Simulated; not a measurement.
GeS:
Space group Pnma (No. 62); a = 8.237 Å, b = 3.640 Å, c = 5.859 Å, α = β = γ = 90.00°

```csv
atom,site,symmetry,x,y,z
Ge,4c,.m.,0.0198,0.2500,0.7418
S,4c,.m.,0.3269,0.2500,0.4213
```

Relaxed with PBE.

Problem. Decompose the optical modes at the zone centre into irreducible representations, and say which are infrared and Raman allowed.

Solution. Point group mmm: Γ_opt = 4Ag + 2Au + 2B1g + 3B1u + 4B2g + B2u + 2B3g + 3B3u. Infrared: B1u, B2u, B3u. Raman: Ag, B1g, B2g, B3g.

Problem. Assign frequencies (DFPT, PBE (plane waves, PAW); without the LO–TO term).

Solution. B3u 38, Ag 44, Au 49, B1u 65, B2g 74, B1g 91, B3g 92, Ag 139, B2g 143, B3u 197, B1u 204, B2u 207, Ag 211, B2g 216, Au 220, B1g 222, B3g 224, B3u 290, Ag 293, B1u 299, B2g 303 cm⁻¹.

Subscripts of B labels follow the axes of the standard setting.

Symmetry was held in the PBE relaxation. The volume moved by 57 % from the start of the relaxation.

Potentials: the later of the program's two PAW sets.
